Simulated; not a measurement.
**GaS2: balancing the decomposition**

Theory: DFT PBE, scalar-relativistic, plane waves, PAW. All cells share a 420 eV cutoff and Γ-centred k meshes spaced at most about 0.3 Å⁻¹ (about 0.25 or finer for metals, 2π included). No spin polarisation.

The zero of energy is the elements' standard structures at the same level; no fitted shifts are applied.

All energies are static (0 K, no zero-point motion). No dispersion correction is applied, so the spacing and binding between layers, chains or molecules are poorly described (GaS2 P-3m1). In GaS2 P-3m1 an odd number of electrons in the primitive cell allows no gap without spin; a larger cell or a magnetic state could open one. The reference form of S is held partly by dispersion forces, which this level lacks.

A trial structure of GaS2 (reached from: VSe2 type (P-3m1); relaxed: space group P-3m1 (No. 164), a = 3.351 Å, c = 7.209 Å) has a formation energy of -0.153 eV/atom. At its composition the lowest mixture among the elements and 2 reference phases computed alike (others may be missing) consists of these:

```csv
phase,source,ΔE_f (eV/atom)
S (solid),element,-0.001
Ga2S3 (Cc),COD,-0.671
```

The lowest database cell of S (-0.001) lies slightly below the reference, hence the non-zero entry.

**Question.** Write the balanced decomposition and find its energy per atom, per formula unit and per mole of formula units.

**Answer.** Balancing Ga and S gives 2 GaS2 → S + Ga2S3. The left side holds 6 atoms, and the products take 1/6 (S) and 5/6 (Ga2S3) of them. The mixture therefore lies at 1/6 × (-0.001) + 5/6 × (-0.671) = -0.559 eV/atom. The reaction energy is -0.559 − (-0.153) = -0.406 eV/atom. Times 3 atoms that is -1.218 eV per GaS2, and times 96.485 it is -118 kJ per mole of GaS2. Decomposition is downhill, so the trial structure is unstable against this mixture.
